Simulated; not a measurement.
CeO₂:
```xyz
3
Lattice="0.0000 2.6793 2.6793 2.6793 0.0000 2.6793 2.6793 2.6793 0.0000" Properties=species:S:1:pos:R:3 pbc="T T T"
Ce     0.0000     0.0000     0.0000
O      1.3397     1.3397     1.3397
O      4.0190     4.0190     4.0190
```

x, y and z are the axes in which the lattice vectors are written.

Q: Give the high-frequency dielectric tensor and the Born effective charge tensors of the independent atoms from DFPT, LDA (plane waves, PAW).

A: 
ε∞:
```
7.72  0.00  0.00
0.00  7.72  0.00
0.00  0.00  7.72
```
Z* of atom 1 (Ce), rows: field, columns: displacement, in e:
```
5.77  0.00  0.00
0.00  5.77  0.00
0.00  0.00  5.77
```
Z* of atom 2 (O), rows: field, columns: displacement, in e:
```
-2.88   0.00   0.00
 0.00  -2.88   0.00
 0.00   0.00  -2.88
```

Born charges measure polarisation by displacement and can exceed static charges by far.

Space group Fm-3m (fluorite). The LDA relaxation kept the symmetry of its start; phonons on a q-mesh show no instability. The run is not spin-polarised. The 4f shell is in the valence. No Hubbard U is applied. Scalar-relativistic: spin–orbit coupling is off unless named, which matters more the heavier the elements.

Potentials: the later of the program's two PAW sets.
